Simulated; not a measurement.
HgS (zinc blende)

```xyz
4
Lattice="0.0000 5.9918 5.9918 2.9959 2.9959 5.9918 2.9959 2.9959 0.0000" Properties=species:S:1:pos:R:3 pbc="T T T"
S      1.4979     1.4979     1.4979
S      1.4979     4.4938     4.4938
Hg     0.0000     0.0000     0.0000
Hg     2.9959     5.9918     2.9959
```

The atoms are displaced by Q × the pattern below (from a DFPT mode at X = (0.5, 0.5, 0.0), largest move 1; Q in Å), at fixed cell. It is one choice among 2 degenerate patterns. (q is in reciprocal vectors of the primitive cell; the cell shown is doubled to hold the pattern.)

```tsv
atom	x	y	z
S1	0.539	0.000	0.000
S2	-0.539	0.000	0.000
Hg3	0.000	1.000	0.000
Hg4	0.000	-1.000	0.000
```

Method: PBE (plane waves to 420 eV, PAW, scalar-relativistic). k mesh 10×10×10 (Γ-centred), Fermi-Dirac smearing 0.05 eV. E stands for the smeared free energy. With partly filled bands, energies and forces of such displacements shift with the k mesh and the smearing. At this level the bands of HgS touch or barely overlap. HgS was relaxed with its symmetry unable to fall. Spin-orbit coupling is left out, though Hg is heavy. ΔE is measured from the undisplaced structure.

```
Q (Å)   ΔE (eV/cell)  −dE/dQ from forces (eV/Å)
------  ------------  -------------------------
-0.100        0.0042                      0.084
-0.083        0.0029                      0.070
-0.067        0.0019                      0.056
-0.050        0.0011                      0.042
-0.033        0.0005                      0.028
-0.017        0.0001                      0.014
0.000         0.0000                      0.000
0.017         0.0001                     -0.014
0.033         0.0005                     -0.028
0.050         0.0011                     -0.042
0.067         0.0019                     -0.056
0.083         0.0029                     -0.070
0.100         0.0042                     -0.084
```

Key numbers:

```
Item                                                                                                                 Result
-----------------------------------------------------------  --------------------------------------------------------------
Energy at Q = 0.100 Å                                                                                          4.2 meV/cell
Space group of the distorted cell                                                       C222_1 (No. 20), lowered from F-43m
Symmetry of the curve                                                                         even: the same for both signs
Shape of the curve                                           a single well with its minimum at or next to zero displacement
Harmonic wavenumber from the curvature (finite differences)                                                         23 cm⁻¹
```

The 13 points together took very roughly 8 core-minutes.

(For displaced atoms, the force is minus the slope of the energy, and its curvature is a force constant, which sets phonon frequencies.)
